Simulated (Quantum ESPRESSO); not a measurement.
Field gradients of K₂TiCl₆ from a PBE PAW density (pw.x of a modified build of Quantum ESPRESSO, JTH datasets) with the all-electron reconstruction of Petrilli and co-workers, 25 Ha, k-mesh 4×4×4 through Γ:

```
CELL_PARAMETERS angstrom
      0.00000     4.90451     4.90451
      4.90451     0.00000     4.90451
      4.90451     4.90451     0.00000
ATOMIC_POSITIONS crystal
  K  0.25000 0.25000 0.25000
  K  0.75000 0.75000 0.75000
  Ti 0.00000 0.00000 0.00000
  Cl 0.76082 0.23918 0.76082
  Cl 0.23918 0.76082 0.23918
  Cl 0.76082 0.23918 0.23918
  Cl 0.23918 0.76082 0.76082
  Cl 0.76082 0.76082 0.23918
  Cl 0.23918 0.23918 0.76082
```
Geometry: a computed entry of the Materials Project; it was not checked against measured cells. It is K2TiCl6 in Fm-3m; whether this form has been observed was not checked. Stability against distortions was not tested. The run has no spin polarisation.

Vzz is the sum of three terms, each taken along its main axis: the smooth valence density, the ions (nucleus and frozen core) with the augmentation charges of all other spheres, and the all-electron minus smooth density in the atom's own sphere. The split hangs on the datasets.  Cores are frozen. Against all-electron runs on small test molecules, this scheme's |Vzz| missed by −3 to −9 % on Cl.

```csv
site,smooth valence density,ions and other spheres,own sphere,Vzz (a.u.)
"Cl (atoms 4, 5, 6, 7, 8, 9)",-0.097,0.147,(withheld),(withheld)
```

Problem. Some entries are withheld; supply them.

Solution. 
- Cl (atoms 4, 5, 6, 7, 8, 9), own sphere: 0.652
- Cl (atoms 4, 5, 6, 7, 8, 9), Vzz (a.u.): 0.701
